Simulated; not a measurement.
An input for a plane-wave PAW code:

```yaml
crystal:
  lattice:
    - [-2.4516644772, 2.4516644772, 5.46094473]
    - [2.4516644772, -2.4516644772, 5.46094473]
    - [2.4516644772, 2.4516644772, -5.46094473]
  atoms:
    - { symbol: Ra, position: [0.0, 0.0, 0.0] }
    - { symbol: Cd, position: [0.5, 0.5, 0.0] }
    - { symbol: Cd, position: [0.75, 0.25, 0.5] }
    - { symbol: Cd, position: [0.25, 0.75, 0.5] }
basis:
  ecutwfc: 600
  ecutrho_ratio: 5
kpoints:
  mp_grid: { grid: [6, 6, 6] }
hamiltonian:
  xc: pbesol
scf:
  occupations: { method: gaussian, width: 0.05 }
output:
  forces: true
  stress: true
  eigenvalues: true
```

The start was a prototype's sites filled with these elements, not a measured cell.

Problem. What will the run give?

Solution. Pressure -1.0 GPa, gap on the mesh zero (metallic) (PBEsol, scalar-relativistic).

Output, machine lines left out:

```
Pseudopotentials: kind: paw
Pseudopotential: Ra, paw, valence charge 20, recommended cutoff 540 eV (normal), Ra.paw
Pseudopotential: Cd, paw, valence charge 20, recommended cutoff 420 eV (normal), Cd.paw
Crystal: 4 atoms, lattice volume = 131.295 Å³
Basis set: ecut = 600 eV, 4357 PW (Γ), exchange–correlation on 120×120×120 points (8 copies of the dense FFT grid, shifted against one another)
Bands: 48, of which v1, the nominal top of the filled ones, is band 40 counted from 1 (39 counted from 0)
Symmetry: 16 space group operations
Space group: I4/mmm (ITA 139), of the structure as read, at distance tolerance 5.1e-5 Å
k-points: 30 of 216
Initial density: superposition of atomic densities (chi_scale 0.1, normalization cell, long waves kept (reshape's long-wave potential 0.00 eV rms))
Initial wavefunctions: pseudopotential atomic-orbital guess
Functional: x = pbesol(κ = 0.804, μ = 0.12346), c = pbesol(β = 0.046)
```

```
SCF iter   1: F=—  HF=-39741.035552 eV  |F-HF|=—  |Δ(HF+E_count)|=         —  Δρ=6.08e-2  dr2=1.03e1
SCF iter   2: F=—  HF=-39738.298469 eV  |F-HF|=—  |Δ(HF+E_count)|=    2.74e0  Δρ=2.01e-2  dr2=1.82e0
SCF iter   3: F=—  HF=-39737.745032 eV  |F-HF|=—  |Δ(HF+E_count)|=   5.53e-1  Δρ=8.84e-3  dr2=3.94e-1
SCF iter   4: F=—  HF=-39737.603254 eV  |F-HF|=—  |Δ(HF+E_count)|=   1.42e-1  Δρ=2.97e-3  dr2=1.82e-2
SCF iter   5: F=—  HF=-39737.597365 eV  |F-HF|=—  |Δ(HF+E_count)|=   5.89e-3  Δρ=9.46e-4  dr2=1.27e-3
SCF iter   6: F=—  HF=-39737.597328 eV  |F-HF|=—  |Δ(HF+E_count)|=   3.71e-5  Δρ=2.41e-4  dr2=1.58e-4
SCF iter   7: F=—  HF=-39737.597294 eV  |F-HF|=—  |Δ(HF+E_count)|=   3.43e-5  Δρ=7.85e-5  dr2=1.27e-5
SCF iter   8: F=—  HF=-39737.597393 eV  |F-HF|=—  |Δ(HF+E_count)|=   9.86e-5  Δρ=2.72e-5  dr2=1.39e-6
SCF iter   9: F=—  HF=-39737.597393 eV  |F-HF|=—  |Δ(HF+E_count)|=   7.10e-8  Δρ=1.39e-5  dr2=2.12e-7
SCF iter  10: F=-39737.597392 eV  HF=-39737.597392 eV  |F-HF|=8.29e-10  |Δ(HF+E_count)|=   3.35e-8  Δρ=3.60e-6  dr2=1.83e-8
```

```
SCF 1 converged in 10 iterations: F = -39737.597392 eV  dr2 = 1.83e-8
SCF converged after 10 iterations
Free energy (F): -39737.597392 eV
E sigma→0 (E₀):  -39737.595328 eV
Entropy (-TS):   -0.004129 eV (-1.032 meV/atom)
Fermi energy:    10.704219 eV
--- Forces (eV/Å), atoms counted from 1 ---
  atom   1  Ra     0.00000000     0.00000000     0.00000000
  atom   2  Cd     0.00000000     0.00000000     0.00000000
  atom   3  Cd     0.00000000     0.00000000     0.00000000
  atom   4  Cd     0.00000000     0.00000000     0.00000000
--- Stress (GPa, compression-positive) ---
       -0.169433       0.000000       0.000000
        0.000000      -0.169433       0.000000
        0.000000       0.000000      -2.549138
  P = ⅓ Tr σ = -0.9627 GPa (-9.627 kbar)
```

Scalar-relativistic only: spin–orbit splittings of the heavy atoms' levels are missing. The k-mesh is coarse, so small energy differences aren't converged.

The PBEsol single point behind this (4 atoms in its input) took 28 s on 4 threads (processor not recorded). The program was a development build.
